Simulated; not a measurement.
SiNi3Mo2:
```
SiNi3Mo2
1.0
    4.72307     0.00000     0.00000
   -2.36154     4.09030     0.00000
    0.00000     0.00000     7.47081
Si Ni Mo
2 6 4
Direct
  0.00000   0.00000   0.00000
  0.00000   0.00000   0.50000
  0.16964   0.33928   0.75000
  0.83036   0.66072   0.25000
  0.83036   0.16964   0.25000
  0.16964   0.83036   0.75000
  0.66072   0.83036   0.75000
  0.33928   0.16964   0.25000
  0.66667   0.33333   0.93367
  0.33333   0.66667   0.06633
  0.33333   0.66667   0.43367
  0.66667   0.33333   0.56633
```
The run started spin-polarised and ended ferromagnetic, with a final moment of −2.96 μB per cell, so ↓ is the majority spin.

Relaxed with r²SCAN. Special points in fractions of this cell's reciprocal vectors: Γ (0.000, 0.000, 0.000); M (0.500, 0.000, 0.000); K (0.333, 0.333, 0.000); A (0.000, 0.000, 0.500); L (0.500, 0.000, 0.500); H (0.333, 0.333, 0.500).

**Question.** List the band energies nearest the Fermi level at these points for the unnamed program at the r²SCAN level (PAW).

**Answer.** In eV from the Fermi level; about four levels below and three above (degenerate sets whole), none deeper than 8.9 eV; points with the same levels are listed once.

```csv
k,below,above
Γ ↑,-1.15 -1.15 -1.14 -0.73 -0.73,0.18 0.39 0.39
M ↑,-0.52 -0.49 -0.41 -0.37,0.24 0.41 0.51
K ↑,-0.46 -0.46 -0.32 -0.30 -0.30,0.08 0.16 0.38 0.38
A ↑,-1.10 -1.10 -1.10 -1.10 -0.28 -0.28,0.46 0.46 0.46 0.46
L ↑,-0.28 -0.28 -0.18 -0.18,0.91 0.91 0.92 0.92
H ↑,-0.51 -0.51 -0.04 -0.04,0.07 0.07 0.10 0.10
Γ ↓,-0.23 -0.23 -0.09 -0.09,0.06 1.30 1.90 1.90
M ↓,-0.60 -0.46 -0.26 -0.17,0.20 0.21 0.41
K ↓,-0.29 -0.27 -0.27 -0.07,0.16 0.36 0.84 0.84
A ↓,-0.25 -0.25 -0.25 -0.25,1.95 1.95 1.95 1.95
L ↓,-0.61 -0.61 -0.53 -0.53,0.09 0.09 0.67 0.67
H ↓,-0.52 -0.52 -0.20 -0.20,1.02 1.02 1.15 1.15
```

Space group P6_3/mmc. The workflow started from a Materials Project entry (that database holds measured and hypothetical structures alike); the Crystallography Open Database copy checked does not list it. Whether it is the stable phase at ambient conditions was not checked. The r²SCAN relaxation kept the symmetry of its start; its stability against distortions is not shown here. Spin order of the final state: ferromagnetic, the only order run, not a proven ground state. Other orbital occupations within this spin state were not tried. For itinerant 3d metals, meta-GGAs of the SCAN family and hybrids are commonly reported to give too large moments. Spin–orbit coupling is left out wherever it is not named.

Potentials: the later of the program's two PAW sets.
